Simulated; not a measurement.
A comparison from first-principles data. All rows share the structure (fluorite) and keep F fixed, while the element on the remaining site is varied. Ratios to the reference expose how stiffness follows bond length.

BaF2 serves as the reference.

Computed with a plane-wave PAW program. bond length, volume per atom: PBE, relaxed cell; bulk modulus, shear modulus: PBE, elastic tensor, Hill average; gap: PBE.

Runs started from generated or typed cells of the structure named: PbF2; CaF2. Spin–orbit coupling is left out unless named; in separate runs it moves the gap by PbF2 −0.41 eV (r²SCAN); it moves the gap of BaF2, CdF2 by under 0.05 eV.

Working rules: ln(d/d_ref), a natural logarithm; ln(K/K_ref), a natural logarithm; relative value = row/reference.

| crystal | shortest bond (Å) | V (Å³/atom) | K (GPa) | G (GPa) | gap (eV) | ln(d/d_ref) | ln(K/K_ref) | K (relative) |
|---|---|---|---|---|---|---|---|---|
| BaF2 (fluorite), reference | 2.705 | 20.31 | 53.9 | 23.9 | 6.73 | 0.000 | 0.000 | 1.00 |
| PbF2 (fluorite) | 2.598 | 18.01 | 66.5 | 22.6 | 4.42 | −0.040 | 0.210 | 1.23 |
| CdF2 (fluorite) | 2.374 | 13.72 | 93.5 | 26.4 | 2.92 | −0.131 | 0.551 | 1.73 |
| CaF2 (fluorite) | 2.386 | 13.95 | 77.5 | 37.8 | 7.14 | −0.125 | 0.363 | 0.79 |

Q: One entry in the column «K (relative)» was worked out wrongly. Which, and what should it be?

A: The row of CaF2 shows 0.79. From its own inputs, relative bulk modulus: 77.5/53.9 = 1.44. The other rows agree with the rules.

With the correction: By relative bulk modulus (highest first): CdF2 (1.73 ± 0.17), CaF2 (1.44 ± 0.14), PbF2 (1.23 ± 0.12), BaF2 (1.00 ± 0.10). The ± follows from allowances picked for this note (bulk modulus 10 %), carried to first order and added in quadrature, each row's own inputs moving alone; ≈ joins neighbours closer than their two ± added in quadrature.

Members need not be the stable phase of their formula. Rows are a sample of the computed members of this series, without regard to agreement with measurement. Limits of the draw: no layered crystals, gaps over 0.2 eV where gaps are compared; for moduli and speeds, an anisotropy index under 2.5, no layered crystals. As a rule kept out of such tables: 4f compounds, open-shell compounds run without a Hubbard term, cells found unstable in the tests at hand, cells close to a higher symmetry, and runs set to a pressure or over 12 % in volume from the crystal's fullest run.
